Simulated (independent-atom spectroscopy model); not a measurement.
# X-ray reflectivity of MgO / Si

Model calculation of the specular X-ray reflectivity by Parratt recursion with Névot-Croce roughness and Henke factors; no beam divergence or background; θ is the grazing angle of incidence, not 2θ. Photon energy 8047.8 eV; layers from the top.

```
layer  density (g/cm³)  thickness (nm)  roughness of its top (nm)
  MgO             3.14            29.3                       0.45
   Si             2.33       substrate                       0.56
```

| θ (°) | log₁₀ R |
| --- | --- |
| 0.08 | 0.00 |
| 0.11 | 0.00 |
| 0.14 | -0.01 |
| 0.17 | -0.01 |
| 0.2 | -0.01 |
| 0.23 | -0.03 |
| 0.26 | -0.16 |
| 0.29 | -1.09 |
| 0.32 | -1.13 |
| 0.35 | -1.24 |
| 0.38 | -1.80 |
| 0.41 | -2.00 |
| 0.44 | -1.83 |
| 0.47 | -1.97 |
| 0.5 | -2.39 |
| 0.53 | -2.60 |
| 0.56 | -2.41 |
| 0.59 | -2.42 |
| 0.62 | -2.69 |
| 0.65 | -3.05 |
| 0.68 | -2.97 |
| 0.71 | -2.83 |
| 0.74 | -2.92 |
| 0.77 | -3.23 |
| 0.8 | -3.46 |
| 0.83 | -3.29 |
| 0.86 | -3.21 |
| 0.89 | -3.34 |
| 0.92 | -3.66 |
| 0.95 | -3.79 |
| 0.98 | -3.60 |
| 1.01 | -3.55 |
| 1.04 | -3.71 |
| 1.07 | -4.01 |
| 1.1 | -4.07 |
| 1.13 | -3.89 |
| 1.16 | -3.86 |
| 1.19 | -4.03 |
| 1.22 | -4.32 |
| 1.25 | -4.33 |

The reflectivity stays below one half from 0.29° on. Away from its ends the grid shows 6 minima deeper than 0.02 in log₁₀ R, and log₁₀ R is -4.3 at 1.25°.
